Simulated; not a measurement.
Au:
```yaml
crystal:
  lattice:
    - [4.47463, 0.00000, 0.00000]
    - [-2.23732, 3.87515, 0.00000]
    - [0.00000, 0.00000, 26.00000]
  atoms:
    - { symbol: Au, position: [0.33333, 0.66667, 0.50000] }
    - { symbol: Au, position: [0.66667, 0.33333, 0.50000] }
```
Free-standing layer in the xy plane with vacuum along z and no interaction between images.

Relaxed with PBE.

Q: All from the unnamed program at the PBE level (PAW), unless another level is named. Give the dynamical stability at Γ.

A: no clearly imaginary mode.

Q: What about the highest zone-centre frequency?

A: 161 cm⁻¹.

Space group P6/mmm (flat honeycomb-type). The layer was typed in or built on a layer type; whether it exists free-standing was not checked. It is flat by the symmetry kept. Symmetry was held in the PBE relaxation. As this level gives no gap, phonon frequencies hold no LO–TO term and depend on the k-mesh and smearing (Fermi–Dirac, 0.1 eV here). Scalar-relativistic: spin–orbit coupling is off unless named, which matters more the heavier the elements.

Potentials: the later of the program's two PAW sets.
